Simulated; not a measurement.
Given:

YOF:
```yaml
crystal:
  lattice:
    - [3.81077, 0.00000, 0.00000]
    - [0.00000, 3.81077, 0.00000]
    - [0.00000, 0.00000, 5.42168]
  atoms:
    - { symbol: Y, position: [0.50000, 0.00000, 0.71134] }
    - { symbol: Y, position: [0.00000, 0.50000, 0.28866] }
    - { symbol: O, position: [0.00000, 0.00000, 0.50000] }
    - { symbol: O, position: [0.50000, 0.50000, 0.50000] }
    - { symbol: F, position: [0.50000, 0.50000, 0.00000] }
    - { symbol: F, position: [0.00000, 0.00000, 0.00000] }
```

This is the PBEsol-relaxed structure.

All from PBEsol (plane waves, PAW), unless another level is named. Predict the Bader charges.

Y +2.20, O -1.37, F -0.84 e.

What about the Born charges (a third of the trace)?

Y +3.70, O -2.31, F -1.38 e.

Space group P4/nmm. The workflow started from a Materials Project entry (that database holds measured and hypothetical structures alike); the Crystallography Open Database copy checked does not list it. COD files the formula under space group No. 166, so this cell is another polymorph or a model. Whether it is the stable phase at ambient conditions was not checked. Symmetry was held in the PBEsol relaxation; whether a distortion lowers the energy is not shown. No spin polarisation was allowed.

Potentials: the later of the program's two PAW sets.
